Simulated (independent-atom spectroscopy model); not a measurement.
# X-ray reflectivity of Nb₂O₅ / MgO

Calculated: specular X-ray reflectivity by Parratt recursion with Névot-Croce roughness and Henke factors; no beam divergence or background; θ is the grazing angle of incidence, not 2θ. Photon energy 6930.3 eV; layers from the top.

```
layer  density (g/cm³)  thickness (nm)  roughness of its top (nm)
Nb₂O₅             4.29            10.7                       0.71
  MgO             3.58       substrate                       0.69
```

```csv
θ (°),log₁₀ R
0.1,-0.02
0.15,-0.02
0.2,-0.04
0.25,-0.05
0.3,-0.10
0.35,-0.62
0.4,-1.00
0.45,-1.35
0.5,-1.69
0.55,-2.01
0.6,-2.26
0.65,-2.42
0.7,-2.53
0.75,-2.62
0.8,-2.74
0.85,-2.89
0.9,-3.06
0.95,-3.26
1,-3.44
1.05,-3.58
1.1,-3.67
1.15,-3.73
1.2,-3.79
1.25,-3.87
1.3,-3.99
1.35,-4.13
1.4,-4.30
1.45,-4.46
1.5,-4.60
1.55,-4.69
1.6,-4.74
1.65,-4.79
1.7,-4.86
1.75,-4.96
1.8,-5.09
1.85,-5.25
1.9,-5.42
1.95,-5.57
2,-5.68
2.05,-5.75
```

The reflectivity stays below one half from 0.35° on. Away from its ends the grid shows no minima deeper than 0.02 in log₁₀ R, and log₁₀ R is -5.7 at 2.05°.
